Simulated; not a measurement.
The relaxed structure here is a generated cell of SiNi: the first start was made by placing the elements on the sites of a structure type, and the end was not matched to a known phase here, so it may be hypothetical. Known forms of SiNi include space group No. 62.

The end point of a relaxation of SiNi. The numbers are results of r2SCAN (plane waves to 500 eV, PAW, scalar-relativistic), not measurements.

```cif
data_Ni2Si2
_chemical_formula_sum 'Ni2 Si2'
_space_group_name_H-M_alt 'P 1'
_space_group_IT_number 1
_cell_length_a 3.12551
_cell_length_b 3.12551
_cell_length_c 4.65918
_cell_angle_alpha 90.000
_cell_angle_beta 90.000
_cell_angle_gamma 90.000
loop_
_space_group_symop_operation_xyz
  'x, y, z'
loop_
_atom_site_label
_atom_site_type_symbol
_atom_site_fract_x
_atom_site_fract_y
_atom_site_fract_z
_atom_site_occupancy
Ni1 Ni 0.50000 0.00000 0.65634 1
Ni2 Ni 0.00000 0.50000 0.34366 1
Si1 Si 0.50000 0.00000 0.15570 1
Si2 Si 0.00000 0.50000 0.84430 1
```

Q: Determine the symmetry and give the standard cell with its independent sites.

A: Space group P4/nmm, origin choice 1 (No. 129); a = b = 3.1255 Å, c = 4.6592 Å, α = β = γ = 90.00°

```csv
atom,site,symmetry,x,y,z
Ni,2c,4mm,0.0000,0.5000,0.3437
Si,2c,4mm,0.5000,0.0000,0.1557
```

Q: Give the shortest distances between elements (the closest pairs, up to four, under 3.6 Å).

A: Ni–Si 2.33 Å; Si–Si 2.64 Å; Ni–Ni 2.65 Å.

The volume per atom comes out as 11.38 Å³ and the band gap comes out as zero (metallic). The density of states at the Fermi level comes out as about 0.25 states/eV/atom (0.05 eV Fermi–Dirac broadening, 15×15×10 k-mesh) and the magnetic moment is zero (the starting moments vanished).

No spin polarisation in the result: the starting moments vanished. A magnetic state may lie lower.

The run could not lose the symmetry of its start, so the end can be a saddle point.
